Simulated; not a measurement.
Candidates compared on computed values. Jullière's model turns the spin polarisations of two electrodes into a tunnel magnetoresistance; one measure of polarisation counts ballistic channels by spin.

FeNi3 serves as the reference. All rows are ferromagnetic metals at this level. The counter-electrode is the reference.

Methods, by column: plane, G↑, G↓: PBEsol, ballistic channels at the Fermi level, averaged over 0.1 eV, imposed ferromagnetic order; ↑ is the majority spin.

Not checked to be the ambient phase: MnNi3 (Cu3Au type). Magnetic states: MnSi ferromagnetic, as set for this run; hcp Co ferromagnetic, as set for this run; FeNi3 ferromagnetic, as set for this run; MnNi3 (Cu3Au type) ferromagnetic, as set for this run. Cells under pressure at the level used (negative: too large): hcp Co −6 GPa, FeNi3 −4 GPa, MnNi3 (Cu3Au type) −6 GPa. Spin–orbit coupling is left out unless named.

```tsv
crystal	plane	G↑/A (10¹⁵ S/m²)	G↓/A (10¹⁵ S/m²)
MnSi (P2₁3)	(001)	0.09	0.33
hcp Co	(100)	0.46	0.62
FeNi3 (Cu3Au type), reference	(001)	0.51	0.42
MnNi3 (Cu3Au type)	(001)	0.57	0.39
```

Definitions used: total = G↑ + G↓; P = (G↑ − G↓)/total; TMR = 2PP_ref/(1 − PP_ref); size |P|.

Q: Compute total conductance, polarisation, Jullière TMR and size of the polarisation for MnNi3 (Cu3Au type), showing the steps.

A: 
total conductance: 0.57 + 0.39 = 0.960 × 10¹⁵ S/m²; P = (0.57 − 0.39)/0.960 = 0.188; Jullière TMR: 200 × (0.188) × (0.097)/(1 − (0.188) × (0.097)) = 4 %; size of the polarisation: |0.188| = 0.19.

Q: Put the candidates in order of size of the polarisation, highest first.

A: The same steps for every row:

| crystal | total G/A (10¹⁵ S/m²) | polarisation | Jullière TMR (%) | size of P |
|---|---|---|---|---|
| MnSi (P2₁3) | 0.420 | −0.571 | −10 | 0.57 |
| hcp Co | 1.080 | −0.148 | −3 | 0.15 |
| FeNi3 (Cu3Au type), reference | 0.930 | 0.097 | 2 | 0.10 |
| MnNi3 (Cu3Au type) | 0.960 | 0.188 | 4 | 0.19 |

In order of size of the polarisation, highest first: MnSi (0.57 ± 0.048), MnNi3 (Cu3Au type) (0.19 ± 0.040) ≈ hcp Co (0.15 ± 0.040) ≈ FeNi3 (0.10 ± 0.041). The ± follows from allowances picked for this note (G↑ 5 % and 0.01 10¹⁵ S/m², G↓ 5 % and 0.01 10¹⁵ S/m², 0.015 on the figure itself), carried to first order and added in quadrature; ≈ joins neighbours closer than their two ± added in quadrature. 2 of the 3 others clearly beat the reference on this figure.

Drawn were familiar ferromagnets and crystals whose ferromagnetic order came lowest or stable in another run. Tunnelling weights states by their decay in the barrier, so a crystalline barrier can reverse or far exceed this estimate. A negative TMR means opposite signs of P. Cells are taken as filed or relaxed beforehand. Values belong to the structures named, which need not be the stable ones; other polymorphs differ. The rows are a sample and no shortlist: familiar crystals first, some related and some not, whatever their agreement with measurement; tables with many equal figures were not kept. Limits of the draw: familiar magnets or over 0.8 μB an atom, both spins conducting. As a rule kept out of such tables: 4f compounds, open-shell compounds run without a Hubbard term, cells found unstable in the tests at hand, cells close to a higher symmetry, and runs set to a pressure or over 12 % in volume from the crystal's fullest run.
